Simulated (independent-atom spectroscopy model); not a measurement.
## Ion backscattering of Bi₃O₅

Material: Bi₃O₅, density 8.669 g/cm³ (from a DFT-relaxed cell). Simulated ion backscattering from a thin film (Rutherford cross sections with L'Ecuyer screening, mean atomic weights, no energy loss or resonances); ideal resolution, and atoms about as light as the ion give no peak.

Conditions: 2 MeV ⁴He ions, scattering angle 170°.

```csv
energy (keV),assignment,relative intensity,kinematic factor,cross section (b/sr)
725,O,1.4,0.3625,0.0741
1854,Bi,100.0,0.9268,8.89
```
